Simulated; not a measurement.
Each is relaxed and computed with plane-wave PAW PBEsol. Which is the only metal?
(A) Sr2ZrTiO6, P4/mmm (Pearson symbol tP10)
(B) TiP, CsCl type
(C) AlP, P6_422 (Al on 3c, P on 3d)
(D) CaO, CsCl type

B, TiP, CsCl type. TiP: metal; Sr2ZrTiO6: gap 1.84 eV (indirect); AlP: gap 0.84 eV (indirect); CaO: gap 2.69 eV (indirect). Constructed cells (a structure type filled with these elements, in neither database checked): TiP, CsCl type. Typed or built starts, not in the databases checked: Sr2ZrTiO6, P4/mmm (Pearson symbol tP10); AlP, P6_422 (Al on 3c, P on 3d). Not the usual ambient phase: AlP, P6_422 (Al on 3c, P on 3d); CaO, CsCl type. Began spin-polarised and lost the moments: Sr2ZrTiO6, P4/mmm (Pearson symbol tP10). Unstable at this level: TiP, CsCl type; Sr2ZrTiO6, P4/mmm (Pearson symbol tP10); CaO, CsCl type. All cells were relaxed under the symmetry of their starts (and spin orders); stability against distortions was not tested throughout. Rows with no word on spin ran without spin polarisation. Scalar-relativistic: spin–orbit coupling is off unless named, which matters more the heavier the elements.

Potentials: the earlier of the program's two PAW sets. The files were generated under PBE; for other functionals the program regenerates the frozen cores, and for LDA and PBEsol the local potential too.
